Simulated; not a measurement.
What DFT gives for RuCS4

```xyz
12
Lattice="5.2310 3.4905 0.0000 5.2310 -3.4905 0.0000 0.1939 0.0000 -5.9058" Properties=species:S:1:pos:R:3 pbc="T T T"
Ru    5.2310    0.0663    0.0000
S     6.7599    1.7976   -5.0483
S     3.8959    1.7976   -0.8575
S     6.4984   -1.6796   -4.7636
S     4.1574   -1.6796   -1.1422
S     6.6985    0.1731   -1.7759
S     3.9573    0.1731   -4.1299
Ru    0.0000    0.0000    0.0000
C     3.2700    1.8067   -4.9284
C     7.3858    1.8067   -0.9774
S     1.4547   -0.0586   -1.7676
S     9.2011   -0.0586   -4.1382
```

Single point with PBE, no spin polarisation. Cutoff 420 eV, PAW datasets, 5×5×5 Γ-centred k mesh, tetrahedron filling.

(1) Where is the largest force?

(2) What is the formation energy?

(3) Is the cell too large or too small?

(4) Metal or insulator?

Origin: a known structure type with other elements, at an estimated volume, so it need not be a known compound. Caveats: empty levels are not fully converged; many states at the Fermi level without spin polarisation, so a magnetic state may lie lower; atoms or cell far from equilibrium; forces and stress under tetrahedra may miss the slope of the energy.

Answers

(1) The largest is on S2 (and as large on other atoms): 2.49 eV/Å, components (1.58, -0.05, -1.93). It makes 15° with the line to a nearest neighbour, C10 at 2.01 Å, pointing towards it.

(2) 0.27 eV an atom against the elements' usual phases (free molecules for gases, crystals otherwise, with no correction for O₂ or N₂), so at this geometry it isn't bound against them. Relaxing would lower it.

(3) The pressure is -2.8 GPa (compression positive), so with the atoms held at these fractions the cell would first shrink; the forces are large, so a full relaxation may end otherwise. The principal stresses -3.9, -3.3, -1.3 GPa differ, so its shape would change too.

(4) It is a metal, with about 11 states/eV a cell as the mean within 0.25 eV of the Fermi level, mostly S p (55 %) and Ru d (39 %).

Run time: the run behind this (12 atoms in its input) took 3 min on one thread (processor not recorded). The program was a development build.
